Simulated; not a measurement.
HfC:
```
HfC
1.0
    0.00000     2.30339     2.30339
    2.30339     0.00000     2.30339
    2.30339     2.30339     0.00000
Hf C
1 1
Direct
  0.00000   0.00000   0.00000
  0.50000   0.50000   0.50000
```

Relaxed with PBEsol. Special points in fractions of this cell's reciprocal vectors: Γ (0.000, 0.000, 0.000); X (0.500, 0.000, 0.500); U (0.625, 0.250, 0.625); K (0.375, 0.375, 0.750); L (0.500, 0.500, 0.500); W (0.500, 0.250, 0.750).

**Question.** List the band energies nearest the Fermi level at these points for plane-wave PAW PBEsol.

**Answer.** In eV from the Fermi level; about four levels below and three above (degenerate sets whole), none deeper than 8.9 eV; points with the same levels are listed once.

| k | below | above |
|---|---|---|
| Γ | – | 1.12 1.12 1.12 |
| X | -2.56 -1.93 0.00 0.00 | 5.45 6.93 6.93 |
| U | -3.58 -2.73 -1.65 | 1.60 5.93 6.33 |
| L | -8.31 -6.30 -3.10 -3.10 | 5.44 5.44 5.92 |
| W | -3.04 -2.74 -2.74 | 3.75 3.75 6.95 |

Space group Fm-3m (rock salt). The cell was relaxed with PBEsol under the symmetry of its start. The run is not spin-polarised. Spin–orbit coupling is left out wherever it is not named.

Potentials: the earlier of the program's two PAW sets. The files were generated under PBE; for other functionals the program regenerates the frozen cores, and for LDA and PBEsol the local potential too.
